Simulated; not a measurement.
Input file for the program:

Input:
```yaml
crystal:
  lattice:
    - [0.0, 2.7361136125, 2.7361136125]
    - [2.7361136125, 0.0, 2.7361136125]
    - [2.7361136125, 2.7361136125, 0.0]
  atoms:
    - { symbol: Se, position: [0.0, 0.0, 0.0] }
    - { symbol: Mg, position: [0.5, 0.5, 0.5] }
kpoints:
  mp_grid: { grid: [9, 9, 9] }
  band_path:
    path:
      - [[0.0, 0.0, 0.0], [0.5, 0.0, 0.5], [0.625, 0.25, 0.625]]  # Γ-X-U
      - [[0.375, 0.375, 0.75], [0.0, 0.0, 0.0], [0.5, 0.5, 0.5], [0.5, 0.25, 0.75], [0.5, 0.0, 0.5]]  # K-Γ-L-W-X
      - [VBM, CBM]
    npoints: 18
hamiltonian:
  xc: r2scan
  pseudopotentials: { kind: paw }
scf:
  n_extra_bands: 8
  convergence: { dr2_threshold: 0.0000000001 }
  occupations: { method: fixed }
checkpoint: { write: static.run }
output:
  forces: true
  stress: true
  eigenvalues: true
  cutoff_correction: 700 eV
  dos:
    e_range: [-15.0, 12.0]
    de: 0.05
    nscf_kmesh: { grid: [13, 13, 13] }
    projected: { site_lists: { cell: [Mg, Se] } }
```

Output (shortened):

```
Pseudopotential: Se, paw, valence charge 16
Pseudopotential: Mg, paw, valence charge 10
Functional definition: r2SCAN
Crystal: 2 atoms, lattice volume = 40.967 Å³
Basis set: ecut = 500 eV, 1037 PW (Γ), exchange–correlation on 120×120×120 points (64 copies of the dense FFT grid, shifted against one another)
Bands: 21, of which v1, the nominal top of the filled ones, is band 13 counted from 1 (12 counted from 0)
Symmetry: 48 space group operations
Space group: Fm-3m (ITA 225), of the structure as read, at distance tolerance 3.4e-5 Å
k-points: 35 of 729
SCF iter   1: F=—  HF=-7407.417443 eV  |F-HF|=—  |Δ(HF+E_count)|=         —  Δρ=6.53e-3  dr2=1.23e-2  dr2_τ=7.28e-3  ethr=1.77e-3  ⟨swp⟩=4.9  Hψ=3016  notcnv=0  defer=197
preconditioner: auto → none
SCF iter   2: F=—  HF=-7407.455590 eV  |F-HF|=—  |Δ(HF+E_count)|=   3.81e-2  Δρ=2.39e-3  dr2=1.71e-3  dr2_τ=7.99e-5  ethr=4.74e-5  ⟨swp⟩=2.2  Hψ=1553  notcnv=0  defer=205
SCF iter   3: F=—  HF=-7407.455962 eV  |F-HF|=—  |Δ(HF+E_count)|=   3.72e-4  Δρ=6.05e-4  dr2=1.01e-4  dr2_τ=4.10e-6  ethr=6.59e-6  ⟨swp⟩=3.0  Hψ=1178  notcnv=0  defer=205
SCF iter   4: F=—  HF=-7407.455994 eV  |F-HF|=—  |Δ(HF+E_count)|=   3.25e-5  Δρ=1.26e-4  dr2=4.08e-6  dr2_τ=1.10e-7  ethr=3.87e-7  ⟨swp⟩=2.1  Hψ=844  notcnv=0  defer=205
SCF iter   5: F=—  HF=-7407.455994 eV  |F-HF|=—  |Δ(HF+E_count)|=   7.63e-8  Δρ=2.15e-5  dr2=3.27e-7  dr2_τ=1.45e-8  ethr=1.57e-8  ⟨swp⟩=2.0  Hψ=763  notcnv=0  defer=88
SCF iter   6: F=—  HF=-7407.455994 eV  |F-HF|=—  |Δ(HF+E_count)|=   6.30e-7  Δρ=5.71e-6  dr2=9.67e-9  dr2_τ=5.13e-10  ethr=1.26e-9  ⟨swp⟩=2.2  Hψ=844  notcnv=0  defer=87
SCF iter   7: F=—  HF=-7407.455994 eV  |F-HF|=—  |Δ(HF+E_count)|=   1.31e-8  Δρ=1.47e-6  dr2=1.24e-9  dr2_τ=2.64e-11  ethr=3.72e-11  ⟨swp⟩=2.0  Hψ=1097  notcnv=0  defer=87
SCF iter   8: F=-7407.455994 eV  HF=-7407.455994 eV  |F-HF|=2.82e-11  |Δ(HF+E_count)|=  6.82e-11  Δρ=3.55e-7  dr2=7.25e-11  dr2_τ=4.78e-13  ethr=1.00e-12  ⟨swp⟩=8.1  Hψ=3734  notcnv=0
SCF 1 converged in 8 iterations: F = -7407.455994 eV  dr2 = 7.25e-11
NSCF: frozen V_eff on 16 k-points
NSCF: frozen V_eff on 16 k-points
NSCF: frozen V_eff on 16 k-points
NSCF: frozen V_eff on 8 k-points
NSCF: frozen V_eff on 5 k-points
NSCF: frozen V_eff on 11 k-points
NSCF: frozen V_eff on 9 k-points
NSCF: frozen V_eff on 5 k-points
NSCF: frozen V_eff on 9 k-points
NSCF: frozen V_eff on 4 k-points
NSCF: frozen V_eff on 6 k-points
NSCF: frozen V_eff on 6 k-points
NSCF: frozen V_eff on 4 k-points
NSCF: frozen V_eff on 2 k-points
NSCF: frozen V_eff on 5 k-points
NSCF: frozen V_eff on 2 k-points
NSCF: frozen V_eff on 129 k-points
NSCF: frozen V_eff on 84 k-points
SCF converged after 8 iterations
Free energy (F): -7407.455994 eV
Harris-Foulkes:  -7407.455994 eV  (|F-HF|=2.82e-11)
Internal energy: -7407.455994 eV  (E = F + TS)
E sigma→0 (E₀):  -7407.455994 eV
Estimated correction to a cutoff of 700 eV: -0.001615 eV
Fermi energy:    7.361723 eV
--- Per-component energies (eV) ---
  E_band       = -731.341127
  E_kinetic    = 196.874658
  E_local      = -3842.617561  (includes V_loc(G=0)·N_el)
  E_nonlocal   = -500.838420
  E_hartree    = 1695.627458
  E_xc         = -127.223846
  E_vxc        = -147.339732  (∫ρ·V_xc dr)
  E_paw        = -2221.178674  (= ΣΔE_a)
  E_vpaw       = 163.635532  (= ΣTr[D̂ρ^β])
  E_aug_tail   = -0.000209  (compensation charges beyond the density's cutoff)
  E_vtau       = 7.689586  (kinetic-family band-sum trace: ∫τ·v_τ [+ j·A + Jᵃ·Aᵃ] dr)
  E_ewald      = -2606.308420
  E_core_change = -1.790978  (= ΣΔE_core)
  E_smearing   =  0.000000  (= −TS)
  E_closure    = 0.000000  (closes the sum)
  Σ components = -7407.455994   (vs F -7407.455994, Δ=0.00e0)
  [band-id]    e_kinetic+e_local+e_nonlocal+2·e_hartree+e_vxc+e_vpaw+e_augmentation_tail+e_vtau = -731.341232   (vs E_band -731.341127, Δ=-1.05e-4)
--- Forces (eV/Å), atoms counted from 1 ---
  atom   1  Se     0.00000000     0.00000000     0.00000000
  atom   2  Mg     0.00000000     0.00000000     0.00000000
  max |Σ_I F_I| component: 0.0 eV/Å
--- Stress (GPa, compression-positive) ---
       -0.004199       0.000000       0.000000
        0.000000      -0.004199       0.000000
        0.000000       0.000000      -0.004199
  P = ⅓ Tr σ = -0.0042 GPa (-0.042 kbar)
--- Band table (eV; the first three rows and the last of 35) ---
  k-point 0: bands = ["-70.8742", "-39.4856", "-39.4856", "-39.4783", "-39.4783", "-39.4783", "-35.9719", "-35.9719", "-35.9719", "-5.9610", "7.3617", "7.3617", "7.3617", "10.8009", "15.3922", "15.3922", "15.3922", "17.9230", "17.9230", "19.3161", "19.6163"]
  k-point 1: bands = ["-70.8741", "-39.4856", "-39.4856", "-39.4783", "-39.4782", "-39.4782", "-35.9723", "-35.9719", "-35.9719", "-5.8532", "6.4194", "7.2792", "7.2792", "11.5618", "15.1306", "15.6024", "15.6024", "17.0942", "17.0942", "19.2279", "20.5021"]
  k-point 2: bands = ["-70.8741", "-39.4857", "-39.4857", "-39.4782", "-39.4781", "-39.4781", "-35.9733", "-35.9719", "-35.9719", "-5.5569", "4.8126", "7.0872", "7.0872", "12.2104", "15.2694", "15.2694", "15.5702", "17.3282", "17.3282", "18.5160", "23.1289"]
  k-point 34: bands = ["-70.8740", "-39.4857", "-39.4855", "-39.4781", "-39.4779", "-39.4775", "-35.9742", "-35.9738", "-35.9728", "-4.4939", "3.7416", "4.3131", "5.1460", "12.4143", "14.8816", "14.9960", "16.7101", "20.9432", "20.9796", "23.7263", "24.6086"]
```

Cost: about 19 core-seconds (a rough figure) on shared cores.

The cell was relaxed with r²SCAN under the symmetry of its start. Spin–orbit coupling is left out wherever it is not named.

Potentials: the later of the program's two PAW sets.

The program is a plane-wave DFT code.
